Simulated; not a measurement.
The relaxed structure here is a generated cell of TiAl: the first start was made by placing the elements on the sites of a structure type, and the end was not matched to a known phase here, so it may be hypothetical. Known forms of TiAl include space group No. 123.

One stationary structure of TiAl. Space group P4₂/mmc (No. 131). Computed with PBE (plane waves to 420 eV, PAW, scalar-relativistic).

```cif
data_Al2Ti2
_chemical_formula_sum 'Al2 Ti2'
_space_group_name_H-M_alt 'P 1'
_space_group_IT_number 1
_cell_length_a 4.92480
_cell_length_b 4.92480
_cell_length_c 4.68853
_cell_angle_alpha 90.000
_cell_angle_beta 90.000
_cell_angle_gamma 90.000
loop_
_space_group_symop_operation_xyz
  'x, y, z'
loop_
_atom_site_label
_atom_site_type_symbol
_atom_site_fract_x
_atom_site_fract_y
_atom_site_fract_z
_atom_site_occupancy
Al1 Al 0.00000 0.50000 0.00000 1
Al2 Al 0.50000 0.00000 0.50000 1
Ti1 Ti 0.00000 0.00000 0.25000 1
Ti2 Ti 0.00000 0.00000 0.75000 1
```

For TiAl, the volume per atom is 28.43 Å³. The band gap is no gap (metallic) and the density of states at the Fermi level is about 1.1 states/eV/atom (0.05 eV Fermi–Dirac broadening, 10×10×10 k-mesh). The shortest distances is Ti–Ti 2.34 Å; Al–Ti 2.73 Å and the k-mesh is 10×10×10.

The run was not spin-polarised, so a magnetic state was not tested.

The run could not lose the symmetry of its start, so the end can be a saddle point.

All atoms sit on sites fixed by symmetry, so only the cell could relax.
